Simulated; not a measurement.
**AcPtGe (BaPtSb-type structure)**

Method: PBEsol, scalar-relativistic; no spin polarisation; PAW, 600 eV, Γ-centred 8×8×8 mesh, 0.05 eV Gaussian smearing; PAW files: the program's generated set soft_2.

```cif
data_structure
_symmetry_space_group_name_H-M 'P 1'
_symmetry_Int_Tables_number 1
_cell_length_a 4.3691
_cell_length_b 4.3691
_cell_length_c 4.3468
_cell_angle_alpha 90.000
_cell_angle_beta 90.000
_cell_angle_gamma 120.000
_cell_volume 71.86
loop_
_atom_site_label
_atom_site_type_symbol
_atom_site_fract_x
_atom_site_fract_y
_atom_site_fract_z
_atom_site_occupancy
Ac1 Ac 0.00000 0.00000 0.00000 1
Pt1 Pt 0.66667 0.33333 0.50000 1
Ge1 Ge 0.33333 0.66667 0.50000 1
```

The start was a prototype's sites filled with these elements, not a measured cell.

Cell and atoms are those of this level's equilibrium.

Path: Γ–M–K–Γ–A–L–H–A | L–M | H–K, with Γ = (0.000, 0.000, 0.000), M = (0.500, 0.000, 0.000), K = (0.333, 0.333, 0.000), A = (0.000, 0.000, 0.500), L = (0.500, 0.000, 0.500), H = (0.333, 0.333, 0.500) in reciprocal vectors of the calculation's cell.

Question: Is it a metal or an insulator, and if it has a gap, where are the band edges on this path?

Answer: A metal: bands cross the Fermi level.

Bands as a text map, energy in eV from the Fermi level (dashes), each leg drawn with the same width:
```
  5.57 |  *****  ***********   *      * ************** *  *******  ********
  5.14 | **   ******    ***** ***  *** ************ * *******************  
  4.71 |**** *****      ** **** *** ***** *****  ******************** *    
  4.29 |***** *****      * ***   * *  ** *     ******  *        *******    
  3.86 |  *****  ***   *  **  **  *  ** ********* ****  * **       *** *   
  3.43 |   ****    ***   *      **** * **            ****   *         **** 
  3.00 |   *   **    *******       ****               ****   *  ***      **
  2.57 |  *      **   * *   *  ******                    *    **         **
  2.14 |**         *** *     **    * *                                     
  1.71 |          ***  **         ***                   **                 
  1.29 |        **   **  **      **  **                **               ***
  0.86 | *******     **    **   **   ***               **    ******  *** **
  0.43 |*****     ***  *   *****       *************  *   ***      **   *  
  0.00 |***--*****------*******-------*-------------***-------*****----*---
 -0.43 |   **   **       ** *           *            * *    ** **   ***    
 -0.86 |  *       *        *   *       * ************     **  *    **      
 -1.29 |   *       *    * *     *       * *  ***     **     **       *     
 -1.71 |    *       ** *         *      *  **         *   **          *    
 -2.14 |              *  *        *    * ****       **    **         ******
 -2.57 |     *       ****          ****************************    ***  ***
 -3.00 |***************************  ******************** *****************
 -3.43 |    ***************        ***    ***********   *******************
 -3.86 |******   *******************************    *********          ****
 -4.29 |****         **    *****       *******       ***  **             **
 -4.71 |  **       **  *   **   *******       **    *  ***  **        ***  
 -5.14 |    *******     ***                     ****          ********     
 -5.57 |                                                                   
 -6.00 |                                                                   
        Γ      M      K      Γ      A      L      H      AL       MH      K
```

With 53 valence electrons in the calculation's cell and no magnetic order, the bands, two electrons each, can't all be full or empty: band theory demands a metal. (Only strong correlation, outside this picture, could make a Mott insulator of it.)

These numbers lack spin–orbit coupling. Spin polarisation wasn't tried.

Time and hardware: the PBEsol single point behind this (3 atoms in its input) took 56 s of wall time on 4 threads (processor not recorded). The program was a development build.
